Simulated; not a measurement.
# PaRh3: levels along high-symmetry lines

```
Pa Rh
1.0
     4.03072    0.00000    0.00000
     0.00000    4.03072    0.00000
     0.00000    0.00000    4.03072
Pa Rh
1 3
Direct
  0.00000 0.00000 0.00000
  0.50000 0.00000 0.50000
  0.00000 0.50000 0.50000
  0.50000 0.50000 0.00000
```

Atom numbers follow the list: Pa1, Rh2, Rh3, Rh4.

Structure from Materials Project entry mp-30825 (possibly hypothetical), not relaxed further.

Where the f shell is localised, expect the real compound to differ from this run without U.

Spin–orbit coupling is left out, though it moves levels of the heavy atoms by tenths of an eV or more.

These are results of an electronic-structure code, DFT, LDA, all-electron LAPW, scalar-relativistic, not measurements.

Numerical set-up: a Γ-centred 10×10×10 k mesh, Fermi–Dirac smearing of 0.08 eV, basis error target 1 meV/atom, no spin polarisation.

Points in fractions of the reciprocal vectors of this cell: Γ (0, 0, 0), X (0, 0.5, 0), M (0.5, 0.5, 0), R (0.5, 0.5, 0.5). The path runs Γ–X–M–Γ–R–X–R–M. Energies are in eV from the Fermi level; (×n) counts levels within 4 meV of each other, which need not be degenerate by symmetry.

Problem. Metal or insulator at this level of theory?

Solution. No gap opens: metallic or semimetallic.

Problem. Tabulate bands 53 to 59, counted from the lowest band of the run, along the path.

Solution. 
```json
{"k (1/Å)": "0.00", "point": "Γ", "band 53": "0.13", "band 54": "0.64", "band 55": "0.64", "band 56": "0.64", "band 57": "0.98", "band 58": "0.98", "band 59": "0.98"}
{"k (1/Å)": "0.19", "point": "", "band 53": "-0.07", "band 54": "0.05", "band 55": "0.05", "band 56": "0.64", "band 57": "0.87", "band 58": "1.02", "band 59": "1.02"}
{"k (1/Å)": "0.39", "point": "", "band 53": "-0.85", "band 54": "-0.85", "band 55": "-0.36", "band 56": "0.40", "band 57": "0.64", "band 58": "1.17", "band 59": "1.17"}
{"k (1/Å)": "0.58", "point": "", "band 53": "-1.70", "band 54": "-1.33", "band 55": "-0.48", "band 56": "-0.43", "band 57": "0.64", "band 58": "1.48", "band 59": "1.48"}
{"k (1/Å)": "0.78", "point": "X", "band 53": "-1.76", "band 54": "-1.28", "band 55": "-0.93", "band 56": "-0.52", "band 57": "0.64", "band 58": "1.68", "band 59": "1.68"}
{"k (1/Å)": "0.97", "point": "", "band 53": "-1.80", "band 54": "-1.28", "band 55": "-1.08", "band 56": "-0.65", "band 57": "0.30", "band 58": "1.69", "band 59": "1.70"}
{"k (1/Å)": "1.17", "point": "", "band 53": "-1.91", "band 54": "-1.68", "band 55": "-0.91", "band 56": "-0.91", "band 57": "-0.31", "band 58": "1.64", "band 59": "1.70"}
{"k (1/Å)": "1.36", "point": "", "band 53": "-1.88", "band 54": "-1.76", "band 55": "-1.31", "band 56": "-1.10", "band 57": "-0.81", "band 58": "1.48", "band 59": "1.50"}
{"k (1/Å)": "1.56", "point": "M", "band 53": "-1.93", "band 54": "-1.62", "band 55": "-1.62", "band 56": "-1.52", "band 57": "-1.01", "band 58": "1.43", "band 59": "1.43"}
{"k (1/Å)": "1.83", "point": "", "band 53": "-1.77", "band 54": "-1.71", "band 55": "-1.23", "band 56": "-0.79", "band 57": "-0.66", "band 58": "1.51", "band 59": "1.57"}
{"k (1/Å)": "2.11", "point": "", "band 53": "-1.34", "band 54": "-1.28", "band 55": "-0.69", "band 56": "-0.06", "band 57": "0.07", "band 58": "1.47", "band 59": "1.52"}
{"k (1/Å)": "2.39", "point": "", "band 53": "-0.48", "band 54": "-0.20", "band 55": "-0.12", "band 56": "0.42", "band 57": "0.80", "band 58": "1.15", "band 59": "1.16"}
{"k (1/Å)": "2.66", "point": "Γ", "band 53": "0.13", "band 54": "0.64", "band 55": "0.64", "band 56": "0.64", "band 57": "0.98", "band 58": "0.98", "band 59": "0.98"}
{"k (1/Å)": "3.00", "point": "", "band 53": "-0.56", "band 54": "-0.56", "band 55": "-0.52", "band 56": "0.47", "band 57": "0.73", "band 58": "1.22", "band 59": "1.22"}
{"k (1/Å)": "3.34", "point": "", "band 53": "-1.54", "band 54": "-1.36", "band 55": "-1.36", "band 56": "-0.27", "band 57": "0.34", "band 58": "1.39", "band 59": "1.74"}
{"k (1/Å)": "3.67", "point": "", "band 53": "-1.44", "band 54": "-0.68", "band 55": "-0.68", "band 56": "0.26", "band 57": "0.89", "band 58": "1.35", "band 59": "1.35"}
{"k (1/Å)": "4.01", "point": "R", "band 53": "-0.59", "band 54": "0.25", "band 55": "0.25", "band 56": "0.25", "band 57": "0.89", "band 58": "0.89", "band 59": "0.89"}
{"k (1/Å)": "4.29", "point": "", "band 53": "-1.25", "band 54": "-0.45", "band 55": "-0.32", "band 56": "0.19", "band 57": "0.91", "band 58": "1.20", "band 59": "1.27"}
{"k (1/Å)": "4.56", "point": "", "band 53": "-1.72", "band 54": "-1.59", "band 55": "-1.41", "band 56": "-0.20", "band 57": "0.08", "band 58": "1.59", "band 59": "1.62"}
{"k (1/Å)": "4.84", "point": "", "band 53": "-1.82", "band 54": "-1.48", "band 55": "-0.97", "band 56": "-0.93", "band 57": "0.20", "band 58": "1.70", "band 59": "1.71"}
{"k (1/Å)": "5.11", "point": "X", "band 53": "-1.76", "band 54": "-1.28", "band 55": "-0.93", "band 56": "-0.52", "band 57": "0.64", "band 58": "1.68", "band 59": "1.68"}
{"k (1/Å)": "6.22", "point": "R", "band 53": "-0.59", "band 54": "0.25", "band 55": "0.25", "band 56": "0.25", "band 57": "0.89", "band 58": "0.89", "band 59": "0.89"}
{"k (1/Å)": "6.41", "point": "", "band 53": "-0.95", "band 54": "-0.06", "band 55": "-0.06", "band 56": "0.11", "band 57": "0.96", "band 58": "1.08", "band 59": "1.08"}
{"k (1/Å)": "6.61", "point": "", "band 53": "-1.78", "band 54": "-0.70", "band 55": "-0.70", "band 56": "-0.25", "band 57": "0.73", "band 58": "1.30", "band 59": "1.30"}
{"k (1/Å)": "6.80", "point": "", "band 53": "-1.89", "band 54": "-1.44", "band 55": "-1.44", "band 56": "-0.72", "band 57": "-0.58", "band 58": "1.40", "band 59": "1.40"}
{"k (1/Å)": "6.99", "point": "M", "band 53": "-1.93", "band 54": "-1.62", "band 55": "-1.62", "band 56": "-1.52", "band 57": "-1.01", "band 58": "1.43", "band 59": "1.43"}
```

Timing: a run of the calculation behind this (4 atoms in its input) took 1.8 min of wall time on one thread (processor not recorded). The program was a development build.
